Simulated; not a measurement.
### Question
Free-standing sheets of SnH, capped honeycomb (chair)-type layer and PtSe2, 1T layer are relaxed with PBE in a plane-wave PAW code. Aligned at the vacuum level, what band offsets and what type of junction result?

### Answer
SnH: VBM -5.01, CBM -4.58 eV; PtSe2: VBM -5.73, CBM -4.35 eV. Valence offset 0.72 eV (SnH higher), conduction offset 0.23 eV (SnH lower): type I (straddling).

Mismatch of the primitive lattice constants: 4.717 against 3.748 Å, 25.9 %.

Natural alignment of Kohn–Sham levels: no interface dipole, strain or quasiparticle shift.

All cells were relaxed under the symmetry of their starts (and spin orders); stability against distortions was not tested throughout. Rows with no word on spin ran without spin polarisation. Spin–orbit coupling is left out wherever it is not named. Constructed layers (a layer type filled with these elements): SnH, capped honeycomb (chair)-type layer.

Potentials: the later of the program's two PAW sets.

Edges and masses are those of Kohn–Sham bands, whose gap is no quasiparticle gap.
